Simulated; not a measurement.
PtSe2: field gradients at two levels of theory

Cell: a structure deposited in the COD whose atoms were relaxed with PBE, the cell held.

```cif
data_structure
_symmetry_space_group_name_H-M 'P 1'
_symmetry_Int_Tables_number 1
_cell_length_a 3.7278
_cell_length_b 3.7278
_cell_length_c 5.0313
_cell_angle_alpha 90.000
_cell_angle_beta 90.000
_cell_angle_gamma 120.000
_cell_volume 60.55
loop_
_atom_site_label
_atom_site_type_symbol
_atom_site_fract_x
_atom_site_fract_y
_atom_site_fract_z
_atom_site_occupancy
Pt1 Pt 0.00000 0.00000 0.00000 1
Se2 Se 0.33333 0.66667 0.26021 1
Se3 Se 0.66667 0.33333 0.73979 1
```

Atoms are numbered from 1 in the order listed; like atoms form one site, named after its first atom.

First run. Level of theory: DFT, PBE, plane waves and PAW, scalar-relativistic, 420 eV cutoff, Γ-centred 14×14×9 k-points, Fermi–Dirac smearing 0.05 eV.

```csv
site,atom,V_zz (10²¹ V/m²),η
Pt,1,8.76,0.00
Se,2,-2.94,0.00
```

Second run. The same atoms and settings, except that the functional is LDA.

Problem. Given the first result, estimate the second.

Solution. 

```json
{"site": "Pt", "atom": "1", "V_zz": "8.93", "η": "0.00", "change of V_zz": "+0.17"}
{"site": "Se", "atom": "2", "V_zz": "-2.53", "η": "0.00", "change of V_zz": "+0.41"}
```

The largest change of V_zz is on Se, from -2.94 to -2.53. In per cent, |V_zz| changes by +2 on Pt, -14 on Se (all sites that start above 2).

With no gap above 0.1 eV, as in a metal, the gradients can converge slowly in k. Spin–orbit coupling is left out, which by the program's warning shifts gradients at and beside heavy atoms such as Pt by some per cent, and by up to a factor of two.
For the first run: At this cell the principal stresses reach 5 GPa in size with PBE, which can matter for small gradients.
For the second run: The largest force is 0.4 eV/Å, so the atoms aren't at the calculated equilibrium and relaxing them would move these values.

Time and hardware: of two timed runs behind this (inputs of 3 atoms), the shorter needed 13 s of wall time and the longer 36 s, on one thread of Intel Xeon Platinum 8488C (Sapphire Rapids). Launch command: `dft run input.yaml --threads 1 --pin off --max-ram 3072MiB --backend cpu --events-out ev --progress --plain --runs-dir out`. The hosts were shared, so the times are rough. The program was a development build.
